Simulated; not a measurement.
B2Ru:
```
B2Ru
1.0
    3.00598     0.00000     0.00000
   -1.50299     2.60326     0.00000
    0.00000     0.00000     3.23124
Ru B
1 2
Direct
  0.00000   0.00000   0.00000
  0.33333   0.66667   0.50000
  0.66667   0.33333   0.50000
```

Relaxed with PBEsol. Special points in fractions of this cell's reciprocal vectors: Γ (0.000, 0.000, 0.000); M (0.500, 0.000, 0.000); K (0.333, 0.333, 0.000); A (0.000, 0.000, 0.500); L (0.500, 0.000, 0.500); H (0.333, 0.333, 0.500).

Problem. List the band energies nearest the Fermi level at these points for the unnamed program at the PBEsol level (PAW).

Solution. In eV from the Fermi level; about four levels below and three above (degenerate sets whole), none deeper than 8.9 eV; … stands for higher levels left out; points with the same levels are listed once.

| k | below | above |
|---|---|---|
| Γ | -4.85 -4.85 -3.43 -1.43 -1.43 | 1.82 1.82 4.89 4.89 |
| M | -5.25 -4.21 -2.02 -0.32 | 0.60 2.32 6.33 |
| K | -4.66 -4.66 -1.48 -1.48 -0.68 | 5.89 5.89 9.58 9.58 |
| A | -2.94 -2.94 -1.49 -1.46 -1.46 | 5.63 9.26 … |
| L | -6.41 -4.17 -0.59 -0.15 | 2.28 2.65 3.94 |
| H | -6.74 -5.16 -5.16 -0.59 | 2.01 2.01 2.58 2.58 |

Space group P6/mmm. The cell is a constructed one: a structure type filled with these elements; neither database checked (COD, Materials Project) lists it. COD files the formula under space group No. 59. Its standing as an ambient phase is unchecked. The PBEsol relaxation kept the symmetry of its start; its stability against distortions is not shown here. The run is not spin-polarised. Scalar-relativistic: spin–orbit coupling is off unless named, which matters more the heavier the elements.

Potentials: the earlier of the program's two PAW sets. The files were generated under PBE; for other functionals the program regenerates the frozen cores, and for LDA and PBEsol the local potential too.
